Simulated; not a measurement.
BaF$_{2}$:
```
BaF2
1.0
    0.00000     3.06861     3.06861
    3.06861     0.00000     3.06861
    3.06861     3.06861     0.00000
Ba F
1 2
Direct
  0.00000   0.00000   0.00000
  0.25000   0.25000   0.25000
  0.75000   0.75000   0.75000
```

Cartesian axes are those of the cell as given.

### Question
Give the high-frequency dielectric tensor and the Born effective charge tensors of the independent atoms from DFPT, PBEsol (plane waves, PAW).

### Answer

ε∞:
```
2.42  0.00  0.00
0.00  2.42  0.00
0.00  0.00  2.42
```
Z* of atom 1 (Ba), rows: field, columns: displacement, in e:
```
2.62  0.00  0.00
0.00  2.62  0.00
0.00  0.00  2.62
```
Z* of atom 2 (F), rows: field, columns: displacement, in e:
```
-1.31   0.00   0.00
 0.00  -1.31   0.00
 0.00   0.00  -1.31
```

Space group Fm-3m (fluorite). The PBEsol relaxation kept the symmetry of its start. Scalar-relativistic: spin–orbit coupling is off unless named, which matters more the heavier the elements.

Potentials: the earlier of the program's two PAW sets. The files were generated under PBE; for other functionals the program regenerates the frozen cores, and for LDA and PBEsol the local potential too.
